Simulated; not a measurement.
Ge3PbSe4:
Space group Pm (No. 6); a = 4.2727 Å, b = 3.9117 Å, c = 10.9229 Å, α = γ = 90.00°, β = 90.21°

```
atom  site  symmetry       x       y       z
----  ----  --------  ------  ------  ------
Ge      1a         m  0.1312  0.0000  0.8905
Ge      1b         m  0.6168  0.5000  0.6320
Ge      1b         m  0.8785  0.5000  0.1113
Pb      1a         m  0.4185  0.0000  0.3946
Se      1a         m  0.4847  0.0000  0.1262
Se      1a         m  0.0035  0.0000  0.6497
Se      1b         m  0.5150  0.5000  0.8559
Se      1b         m  0.9520  0.5000  0.3396
```

Relaxed at zero pressure with plane-wave PAW LDA.

Question: The volume is lowered by 3 % and shape and atoms relax at that volume. What pressure results, and how do the axes share the change?

Answer: 1.5 GPa; a -1.6 %, b -0.5 %, c -0.9 %; the energy rises by 3 meV/atom.

Question: The gap sampled on the k-mesh is 0.46 eV before. And after?

Answer: 0.34 eV.

Question: Give the new structure.

Answer: 
Space group Pm (No. 6); a = 4.2037 Å, b = 3.8904 Å, c = 10.8283 Å, α = 90.00°, β = 90.17°, γ = 90.00°

```json
[
 {"atom": "Ge", "site": "1a", "symmetry": "m", "x": "0.1244", "y": "0.0000", "z": "0.8927"},
 {"atom": "Ge", "site": "1b", "symmetry": "m", "x": "0.6112", "y": "0.5000", "z": "0.6312"},
 {"atom": "Ge", "site": "1b", "symmetry": "m", "x": "0.8820", "y": "0.5000", "z": "0.1091"},
 {"atom": "Pb", "site": "1a", "symmetry": "m", "x": "0.4268", "y": "0.0000", "z": "0.3971"},
 {"atom": "Se", "site": "1a", "symmetry": "m", "x": "0.4824", "y": "0.0000", "z": "0.1257"},
 {"atom": "Se", "site": "1a", "symmetry": "m", "x": "0.0040", "y": "0.0000", "z": "0.6489"},
 {"atom": "Se", "site": "1b", "symmetry": "m", "x": "0.5140", "y": "0.5000", "z": "0.8565"},
 {"atom": "Se", "site": "1b", "symmetry": "m", "x": "0.9552", "y": "0.5000", "z": "0.3386"}
]
```

The phase is kept; no other phase was compared at this pressure.

The workflow started from a Materials Project entry (that database holds measured and hypothetical structures alike); the Crystallography Open Database copy checked does not list it. Its standing as an ambient phase is unchecked. The cell was relaxed with LDA under the symmetry of its start; of distortions, only those at the zone centre were tested. A crystal of weakly bound layers computed without a dispersion correction: the cell and the soft elastic constants depend strongly on that. Scalar-relativistic: spin–orbit coupling is off unless named, which matters more the heavier the elements.

Potentials: the later of the program's two PAW sets.
